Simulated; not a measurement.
Crystals of one structure type (rock salt), relaxed and computed with plane-wave PAW LDA.

| crystal | a (Å) | ΔH_f (eV/atom) | Θ_D (K) | B₀ by P(V) fit (GPa) | G_Hill (GPa) | K_Hill (GPa) |
|---|---|---|---|---|---|---|
| ZrN | 4.525 | -2.11 | 691 | 284 | 169 | 284 |
| NbN | (withheld) | (withheld) | (withheld) | (withheld) | (withheld) | (withheld) |
| HfN | 4.468 | -2.07 | 519 | 301 | 176 | 302 |
| TaN | 4.348 | -1.22 | 464 | 375 | 144 | 376 |

Q: Complete the blanks.

A: 
- NbN, a (Å): 4.356
- NbN, ΔH_f (eV/atom): -1.34
- NbN, Θ_D (K): 644
- NbN, B₀ by P(V) fit (GPa): 350
- NbN, G_Hill (GPa): 152
- NbN, K_Hill (GPa): 350

All cells were relaxed under the symmetry of their starts (and spin orders); stability against distortions was not tested throughout. Rows with no word on spin ran without spin polarisation. Spin–orbit coupling is left out wherever it is not named.

Potentials: the later of the program's two PAW sets.

Formation energies count from the lowest solids of the elements computed at the same level, not from gases.
